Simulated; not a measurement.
**How far is PAW off for ScCo?**

```xyz
2
Lattice="3.1190 0.0000 0.0000 0.0000 3.1190 0.0000 0.0000 0.0000 3.1894" Properties=species:S:1:pos:R:3 pbc="T T T"
Sc    1.5595    1.5595    1.5947
Co    0.0000    0.0000    0.0000
```

Atoms are numbered in the order listed.

The cell is the one relaxed in the Materials Project (mp-2212), not relaxed further here; entries there can be hypothetical. The listed cell was then made from it by scaling, straining or moving an atom.

The magnetic state is the one reached from the start moments; no search over orders was made, so it needn't be the ground state.

All numbers are computed: DFT, r2SCAN, PAW with the program's default frozen-core files, scalar-relativistic; DFT, r2SCAN, all-electron PAW with datasets made for the crystal, scalar-relativistic; DFT, r2SCAN, all-electron LAPW, scalar-relativistic.

For PAW: a Γ-centred 10×10×10 k mesh, Fermi–Dirac smearing of 0.05 eV, cutoff 500 eV, spin-polarised from start moments Sc1 -1, Co2 2 μB; the PAW files were made with PBE, and the program remakes their frozen cores for this functional. The crystal-made all-electron datasets (AE datasets) take a cutoff of 240 eV at this cell. LAPW targets a basis error of 1 meV/atom. The runs share mesh, smearing and spin set-up. Plane-wave (PAW) pressures include the program's estimate of the Pulay term.

Stress and pressure are positive in compression.

The change that made this cell: z strained by +1.5 % at fixed volume.

In a metal, gradients converge slowly with the k mesh: the values move by tens of per cent from one mesh to another, at times in sign, so only the comparison on one mesh counts.

```csv
quantity,PAW,AE datasets,LAPW
pressure (GPa),?,-0.15,-0.13
stress xx (GPa),?,1.03,1.04
stress zz (GPa),?,-2.51,-2.49
moment of the cell (μB),0.239,0.236,0.235
field gradient Vzz at Co2 (10²¹ V/m²),0.91,0.93,–
```

Q: Fill in "PAW" for the row "stress zz (GPa)".

A: -2.78.

Q: Fill in "PAW" for the row "pressure (GPa)".

A: -0.41.

Q: Give the missing entry: row "stress xx (GPa)", column "PAW".

A: 0.77.

Run times: 3 timed runs behind this (inputs of 2 atoms) took 24 to 66 s of wall time each, on one thread (processor not recorded). Launch command: `dft run input.yaml --threads 1 --pin off --max-ram 3072MiB --backend cpu --events-out ev --progress --plain --runs-dir out`. The program was a development build.
